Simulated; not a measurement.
LiMg3: what symmetry allows forces and stress to be

```
Li Mg
1.0
    -2.19407    2.19407    4.15822
     2.19407   -2.19407    4.15822
     2.19407    2.19407   -4.15822
Li Mg
1 3
Direct
  0.97361 0.97361 0.00000
  0.52344 0.52344 0.00000
  0.25148 0.75148 0.50000
  0.75148 0.25148 0.50000
```

Level of theory: DFT PBE, scalar-relativistic, plane waves, PAW.

Cutoff 420 eV; k points 12×12×12 on the computed 4-atom cell (Γ-centred); Gaussian smearing, width 0.10 eV; no spin polarisation.

This distorted cell has space group I4mm, with 8 operations.

Without a calculation: in which directions can each atom feel a force?

A force must be left unchanged by every operation that keeps its atom in place, so it lies in the space that those operations leave fixed. Atoms that the group maps onto each other feel forces of one size.
```csv
atom,site symmetry,operations at the site,equivalent to atom,allowed force (Cartesian)
Li1,4mm,8,1,"along (0.00, 0.00, 1.00)"
Mg2,4mm,8,2,"along (0.00, 0.00, 1.00)"
Mg3,2mm.,4,3,"along (0.00, 0.00, 1.00)"
Mg4,2mm.,4,3,"along (0.00, 0.00, 1.00)"
```

That leaves 3 independent force components of 12, tied by 1 condition that the forces sum to zero, so 2 remain. A relaxation in this cell that keeps the symmetry moves the atoms in these directions alone.

And the stress tensor?

It must be invariant under the point group, which leaves 2 independent components: yz, xz, xy vanish; xx = yy.

Do the computed values obey this?

Yes. Forces (eV/Å):
```
Li1  0.000  0.000  0.445
Mg2  0.000  0.000 -0.745
Mg3  0.000  0.000  0.150
Mg4  0.000  0.000  0.150
```

Stress (GPa, compression positive, xx yy zz yz xz xy): 4.03 4.03 3.13 0.00 0.00 0.00. The program imposes the same operations on density, forces and stress, so this confirms the analysis and is no independent test of the calculation.

Run time: the PBE single point behind this (4 atoms in its input) took 38 s (wall time) on one thread (processor not recorded). Command: `dft run input.yaml --threads 1 --pin off --max-ram 1331MiB --backend cpu --events-out ev --progress --plain --runs-dir out`. The program was a development build.
